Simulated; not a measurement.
# BaCl₂O₈: the gap against volume

BaCl₂O₈, Fddd, a = 7.508 Å, b = 11.829 Å, c = 14.676 Å. The structure is a COD entry; whether it is the stable form wasn't checked. The program: PBE, PAW, 420 eV, Γ-centred 4×4×4 mesh on 22 atoms, Gaussian smearing 0.02 eV; no spin polarisation. Shape and atoms are relaxed at each volume; x = ln(V/V0) with V0 = 14.812 Å³/atom. The gap is read at the mesh points alone.

```tsv
x	gap y (eV)
-0.1278	5.935
-0.0943	5.805
-0.0619	5.686
-0.0305	5.573
0.0000	5.469
0.0296	5.375
0.0583	5.289
0.0953	?
```

Question: Fit a straight line to the other rows, give the volume deformation potential of the gap and its pressure coefficient, and predict the missing gap. B0 = 28.2 GPa.

Answer: Means x = -0.03237, y = 5.5903; Σ(Δx)² = 0.02693, ΣΔxΔy = -0.09364; the slope is their ratio. y = 5.4777 − 3.4775 x. The slope is the deformation potential a = dE_g/d ln V = -3.48 eV, and dE_g/dP = −a/B0 = 123 meV/GPa. With a term in x² added, the coefficient of x becomes -3.286, 6 % less, which shows how far this figure hangs on the form. At x = 0.0953 the fit asked for gives 5.146 eV. The run gave 5.188 eV, so the fit is 0.042 eV too low, 5.6 % of the span of the series, against an rms of 0.009 eV on the fitted rows. The row lies outside the fitted range. With a term in x² added, a fit to the same known rows predicts 5.182 eV, so most of the miss is curvature that the known rows already hold.

Spin-orbit coupling is left out, which matters for the bands of heavy elements. Semilocal functionals give gaps under the measured ones; changes of the gap mostly carry over better.

Cost: 8 runs of about 51 core-minutes in all, on Arm Neoverse V1 (shared hosts).